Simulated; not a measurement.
**Ta2H: rattling a relaxed structure**

The structure comes from a generated guess, relaxed at this level; another structure or a mixture of phases may lie lower.

The calculation used an electronic-structure code, DFT PBE, scalar-relativistic, plane waves, PAW. Cutoff 420 eV; k points 18×18×10 on the computed 3-atom cell (Γ-centred); Gaussian smearing, width 0.10 eV; no spin polarisation.

The cell below (3 atoms, space group P-3m1 (No. 164)) is relaxed within its symmetry.

```xyz
3
Lattice="2.9395 0.0000 0.0000 -1.4698 2.5457 0.0000 0.0000 0.0000 5.2347" Properties=species:S:1:pos:R:3 pbc="T T T"
Ta    0.0000    1.6971    1.3462
Ta    1.4698    0.8486    3.8885
H     0.0000    0.0000    0.0000
```

For the test a repeat of it with 6 atoms (edges 2.94, 5.09, 5.23 Å) was strained at random (σ = 1.5 % a component), the atoms were moved at random (σ = 0.05 Å), and all was relaxed again on a coarse 8×4×4 mesh (in the run’s order of axes) with 0.20 eV smearing, with no symmetry imposed.

Spin–orbit coupling, which can matter for Ta, is left out. The cell is a metal run without spin; a magnetic state may lie lower.

Task: Is the structure stable against such a distortion?

Result: It doesn't return. The energy falls by 236 meV/atom on that mesh, the volume changes by 0.1 %, and the end has space group C222 (No. 21) at a loose tolerance. Relaxed again on a 16×16×10 mesh with 0.10 eV smearing, the new structure lies 231 meV/atom below the first (mesh in the axes of the run's cell; the cell below is made exact in the group named). Space group C222 (No. 21), orthorhombic, a = 3.424 Å, b = 4.770 Å, c = 4.799 Å. Ta has 2 H at 1.94 Å, 8 Ta at 2.84–3.06 Å, 2 H at 3.10 Å and 6 Ta at 3.29–3.48 Å; H is surrounded by 4 Ta at 1.94 Å.

```cif
data_structure
_symmetry_space_group_name_H-M 'C222'
_symmetry_Int_Tables_number 21
_cell_length_a 3.4237
_cell_length_b 4.7705
_cell_length_c 4.7988
_cell_angle_alpha 90.000
_cell_angle_beta 90.000
_cell_angle_gamma 90.000
_cell_volume 78.38
loop_
_atom_site_label
_atom_site_type_symbol
_atom_site_symmetry_multiplicity
_atom_site_Wyckoff_symbol
_atom_site_fract_x
_atom_site_fract_y
_atom_site_fract_z
_atom_site_occupancy
Ta1 Ta 4 k 0.25000 0.75000 0.26435 1
H1 H 2 a 0.00000 0.00000 0.00000 1
```

Wall time of the runs, where recorded: PBE single point (6 atoms), 2.7 s; PBE cell relaxation (3 runs, 3 to 6 atoms), 31 s to 2.2 min each. They ran on one thread of Intel Xeon 6975P-C (Granite Rapids). Launch command: `dft run input.yaml --threads 1 --pin off --max-ram 2560MiB --backend cpu --events-out ev --progress --plain --runs-dir out`. This isn't a like-for-like benchmark. The hosts were shared, so the times are rough. The program was a development build.
